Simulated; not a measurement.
A starting guess for BeSe:

```yaml
crystal:
  lattice:
    - [3.33412, 0.00000, 0.00000]
    - [0.00000, 3.33412, 0.00000]
    - [0.00000, 0.00000, 5.87075]
  atoms:
    - { symbol: Be, position: [0.00000, 0.50000, 0.00000] }
    - { symbol: Be, position: [0.50000, 0.00000, 0.50000] }
    - { symbol: Se, position: [0.00000, 0.00000, 0.25000] }
    - { symbol: Se, position: [0.00000, 0.00000, 0.75000] }
```

### Question
What pressure does DFT-PBE with PAW potentials find here?

### Answer
12.8 GPa.

### Question
Cell and atoms are relaxed under the start's symmetry. What changes?

### Answer
The volume grows by 17.1 % and the energy changes by -104 meV/atom; space group P4_2/mmc. Structure at the end of this first relaxation, on a coarse k-mesh:
```yaml
crystal:
  lattice:
    - [3.50213, 0.00000, 0.00000]
    - [0.00000, 3.50213, 0.00000]
    - [0.00000, 0.00000, 6.22997]
  atoms:
    - { symbol: Be, position: [0.00000, 0.50000, 0.00000] }
    - { symbol: Be, position: [0.50000, 0.00000, 0.50000] }
    - { symbol: Se, position: [0.00000, 0.00000, 0.25000] }
    - { symbol: Se, position: [0.00000, 0.00000, 0.75000] }
```

The cell is a constructed one: a structure type filled with these elements; neither database checked (COD, Materials Project) lists it. COD files the formula under space group No. 216, so this cell is another polymorph or a model. Its standing as an ambient phase is unchecked. The PBE relaxation kept the symmetry of its start; its stability against distortions is not shown here.

Potentials: the later of the program's two PAW sets.
